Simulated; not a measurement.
PdF$_{3}$:
```
PdF3
1.0
    2.54728     1.47067     4.71529
   -2.54728     1.47067     4.71529
    0.00000    -2.94135     4.71529
F Pd
6 2
Direct
  0.38533   0.11467   0.75000
  0.75000   0.38533   0.11467
  0.11467   0.75000   0.38533
  0.61467   0.88533   0.25000
  0.25000   0.61467   0.88533
  0.88533   0.25000   0.61467
  0.50000   0.50000   0.50000
  0.00000   0.00000   0.00000
```

Relaxed with r²SCAN. Special points in fractions of this cell's reciprocal vectors: Γ (0.000, 0.000, 0.000); T (0.500, 0.500, 0.500); H2 (0.768, 0.232, 0.500); H0 (0.500, -0.232, 0.232); L (0.500, 0.000, 0.000); S0 (0.366, -0.366, 0.000); S2 (0.634, 0.000, 0.366); F (0.500, 0.000, 0.500).

List the band energies nearest the Fermi level at these points for the unnamed program at the r²SCAN level (PAW).

In eV from the Fermi level; about four levels below and three above (degenerate sets whole), none deeper than 8.9 eV; … stands for higher levels left out; points with the same levels are listed once.

| k | below | above |
|---|---|---|
| Γ | -1.91 -1.91 -1.15 -0.28 -0.28 | 2.09 2.09 … |
| T | -1.70 -1.70 -1.70 -1.70 | 0.67 0.67 0.67 0.67 |
| H2 | -1.36 -1.36 -0.07 -0.07 | 1.41 1.41 … |
| L | -1.78 -1.78 -1.64 -1.64 | 0.63 0.63 0.75 0.75 |
| S0 | -1.76 -1.40 -1.35 -0.14 | 0.02 1.14 1.64 |
| F | -1.68 -1.37 -1.29 -0.38 | 0.15 0.89 2.10 |

Space group R-3c. The workflow started from an entry of the Crystallography Open Database (COD), which files this formula under 2 space groups. Whether it is the stable phase at ambient conditions was not checked. The r²SCAN relaxation kept the symmetry of its start; whether a distortion lowers the energy is not shown. The run is not spin-polarised and keeps both Pd sites equal, whereas real PdF$_{3}$ is magnetic and mixed-valent, Pd(II)[Pd(IV)F$_{6}$]; the bands crossing the Fermi level belong to this constrained state, not to the ground state. Spin–orbit coupling is left out wherever it is not named.

Potentials: the later of the program's two PAW sets.
